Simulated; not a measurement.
## NaTiO₂ and its competing phases

The calculation used an electronic-structure code, DFT PBE, scalar-relativistic, plane waves, PAW. All cells share a 420 eV cutoff and Γ-centred k meshes spaced at most about 0.3 Å⁻¹ (about 0.25 or finer for metals, 2π included). No spin polarisation.

The zero of energy is the elements' standard structures at the same level (O₂ as a molecule); no fitted shifts are applied.

Temperature and zero-point effects are left out. In such compounds of Ti a zero gap at this level may well be an artefact, since no Hubbard U is applied.

The competitors are the elements and 31 reference phases of this chemical system (from databases or known types, among them Na2Ti3O7, Na2Ti6O13, Na2TiO3, Na4Ti5O12, Na4TiO4, Na8Ti5O14, NaTi2O4, NaTi5O10), relaxed at the same level; some compounds that the Crystallography Open Database lists (Ti9O17) aren't among them, so the margin is a lower bound.

The candidate was reached from: a relaxed cell, shaken at random and relaxed again.

```
CELL_PARAMETERS angstrom
2.87723 0.00000 0.00000
-1.32878 5.67313 0.00000
-0.53532 -0.54788 6.43549
ATOMIC_POSITIONS crystal
Na 0.00000 0.50000 0.00000
Na 0.50000 0.50000 0.50000
Ti 0.85305 0.00078 0.77911
Ti 0.14695 0.99922 0.22089
O 0.57962 0.76733 0.22275
O 0.19695 0.77439 0.71480
O 0.42038 0.23267 0.77725
O 0.80305 0.22561 0.28520
```

Q: Is it stable, and against what?

A: Not stable. Its formation energy is -2.290 eV/atom. The lowest competing mixture at this composition is this:

```json
{"phase": "Na", "space group": "-", "source": "element", "share of atoms": "0.0278", "ΔE_f (eV/atom)": "-0.0014"}
{"phase": "TiO", "space group": "P-62m (No. 189)", "source": "Materials Project", "share of atoms": "0.2222", "ΔE_f (eV/atom)": "-2.559"}
{"phase": "Na8Ti5O14", "space group": "P-1 (No. 2)", "source": "Materials Project", "share of atoms": "0.7500", "ΔE_f (eV/atom)": "-2.510"}
```

The lowest database cell of Na (-0.0014) lies slightly below the reference, hence the non-zero entry.

The mixture lies at -2.451 eV/atom, and the candidate lies at least 161 meV/atom above it. The candidate matches no cell in the subsets of the Crystallography Open Database and the Materials Project at hand. Whether it is a true minimum wasn't tested by phonons.
